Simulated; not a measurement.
The relaxed structure here is a generated cell of MgB2: the first start was made by placing the elements on the sites of a structure type, and the end was not matched to a known phase here, so it may be hypothetical. Known forms of MgB2 include space group No. 191.

The end point of a relaxation of MgB2. Method: PBE (plane waves to 420 eV, PAW, scalar-relativistic).

```xyz
6
Lattice="2.7549 -1.5273 0.0000 2.7549 1.5273 0.0000 -1.0577 0.0000 7.5431" Properties=species:S:1:pos:R:3 pbc="T T T"
B      4.0533     0.0000     0.7661
B      2.2862     0.0000     0.8092
B      0.3987     0.0000     6.7770
B      2.1658     0.0000     6.7339
Mg     0.3550     0.0000     2.4967
Mg     4.0970     0.0000     5.0464
```

### Question
Find the space group and the Wyckoff positions (tolerance 0.01 Å).

### Answer
Space group C2/m (No. 12); a = 5.510 Å, b = 3.055 Å, c = 7.617 Å, α = γ = 90.00°, β = 97.98°

```tsv
atom	site	symmetry	x	y	z
B	4i	m	0.2552	0.5000	0.1016
B	4i	m	0.4355	0.0000	0.1073
Mg	4i	m	0.1280	0.0000	0.3310
```

### Question
Give the shortest distances between elements (the closest pairs, up to four, under 3.6 Å).

### Answer
B–B 1.77 Å; B–Mg 2.42 Å; Mg–Mg 3.05 Å.

| Quantity | Value |
|---|---|
| Volume per atom | 10.58 Å³ |
| Density | 2.40 g/cm³ |
| Band gap | no gap (metallic) |
| Density of states at the Fermi level | about 0.19 states/eV/atom (0.05 eV Fermi–Dirac broadening, 17×17×6 k-mesh) |

No spin polarisation in the result.

The run could not lose the symmetry of its start, so the end can be a saddle point.

It was reached from a disturbed copy of a hypothetical P6/mmm (No. 191) cell of the Cu2Te type, against which it lies -0.19 eV/atom. That cell is not the known MgB2 (AlB2 type), which has the same space group.
